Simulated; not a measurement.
A starting guess for BP:

```xyz
12
Lattice="5.5579 0.0000 0.0000 0.0000 5.5579 0.0000 0.0000 0.0000 5.5579" Properties=species:S:1:pos:R:3 pbc="T T T"
B      1.3895     2.7789     0.0000
B      4.1684     2.7789     0.0000
B      0.0000     1.3895     2.7789
B      0.0000     4.1684     2.7789
B      2.7789     0.0000     1.3895
B      2.7789     0.0000     4.1684
P      2.7789     1.3895     0.0000
P      2.7789     4.1684     0.0000
P      0.0000     2.7789     1.3895
P      0.0000     2.7789     4.1684
P      1.3895     0.0000     2.7789
P      4.1684     0.0000     2.7789
```

Task: What pressure does PBE (plane waves, PAW) find here?

Result: 2.4 GPa.

Task: Cell and atoms are relaxed under the start's symmetry. What changes?

Result: The volume grows by 1.9 % and the energy changes by -2 meV/atom; space group Pm-3n. Structure at the end of this first relaxation, on a coarse k-mesh:
```xyz
12
Lattice="5.5929 0.0000 0.0000 0.0000 5.5929 0.0000 0.0000 0.0000 5.5929" Properties=species:S:1:pos:R:3 pbc="T T T"
B      1.3982     2.7964     0.0000
B      4.1947     2.7964     0.0000
B      0.0000     1.3982     2.7964
B      0.0000     4.1947     2.7964
B      2.7964     0.0000     1.3982
B      2.7964     0.0000     4.1947
P      2.7964     1.3982     0.0000
P      2.7964     4.1947     0.0000
P      0.0000     2.7964     1.3982
P      0.0000     2.7964     4.1947
P      1.3982     0.0000     2.7964
P      4.1947     0.0000     2.7964
```

The start of the workflow was typed in or built on a structure type; neither database checked (COD, Materials Project) lists it. It is not the phase usual at ambient conditions (space group No. 216). Symmetry was held in the PBE relaxation; whether a distortion lowers the energy is not shown.

Potentials: the earlier of the program's two PAW sets.
